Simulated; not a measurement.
PtS₂ (CdI2 type), relaxed with PBE (plane waves, PAW): a = b = 3.5767 Å, c = 6.4658 Å, α = β = 90.00°, γ = 120.00°.

| Item | Value |
|---|---|
| gap (eV) | 1.46 |
| ΔH_f (eV/atom) | -0.38 |

**Question.** The same phase is relaxed and computed with r²SCAN in the same code. What are the cell and these values now?

**Answer.** a = b = 3.548 Å, c = 5.613 Å, α = β = 90.00°, γ = 120.00°.

- gap (eV) = 1.23
- ΔH_f (eV/atom) = -0.45

Relaxed far from the usual cell of the phase: PtS2, CdI2 type with PBE. Weakly bound layers, chains or molecules computed without a dispersion correction, so cells and soft constants are ill determined: PtS2, CdI2 type with PBE; PtS2, CdI2 type with r²SCAN. All cells were relaxed under the symmetry of their starts (and spin orders); stability against distortions was not tested throughout. Rows with no word on spin ran without spin polarisation. Scalar-relativistic: spin–orbit coupling is off unless named, which matters more the heavier the elements.

Potentials: the later of the program's two PAW sets.

The program is a plane-wave DFT code.

Formation energies count from the lowest solids of the elements computed at the same level, not from gases.
